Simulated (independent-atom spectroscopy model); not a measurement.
**Sc₃Co₂Si₃: electron backscattering and penetration**

Material: Sc₃Co₂Si₃, density 4.483 g/cm³ (from a DFT-relaxed cell). Monte Carlo simulation with 6000 electron tracks, free-atom Dirac elastic cross sections and the Joy-Luo stopping power; no straggling, secondaries or channelling.

Beam tilt 70° from the normal.

```csv
beam (keV),backscatter coefficient,mean exit energy / beam energy,depth holding 99 % of tracks (nm),median deposition depth (nm),radius holding 90 % of exits (nm)
2,0.53,0.75,41,8.7,28
3,0.52,0.76,77,17,51
25,0.54,0.80,2500,650,1600
```

Run: 0.83 s of CPU time on 1 thread of Intel(R) Xeon(R) Processor @ 2.60GHz (shared host), peak memory 0.87 GiB.
